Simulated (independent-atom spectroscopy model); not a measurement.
Simulated ion backscattering from a thin film (Rutherford cross sections with L'Ecuyer screening, mean atomic weights, no energy loss or resonances); ideal resolution, and atoms about as light as the ion give no peak. Conditions: 2 MeV ⁴He ions, scattering angle 170°.

Task: Every element of the compound shows at least one peak. Which elements are present, and in what ratio?

```csv
energy (keV),relative intensity
1215,28.4
1695,100.0
```

In this model the signal per atom, relative to the largest, is 0.142 for the peak at 1215, 1.00 for the peak at 1695.

Result: MoS₂. Assignments: 1215 S, 1695 Mo. Intensity over signal per atom gives S 28.4/0.142 ≈ 200, Mo 100.0/1.00 ≈ 100, in the ratio 2 : 1.
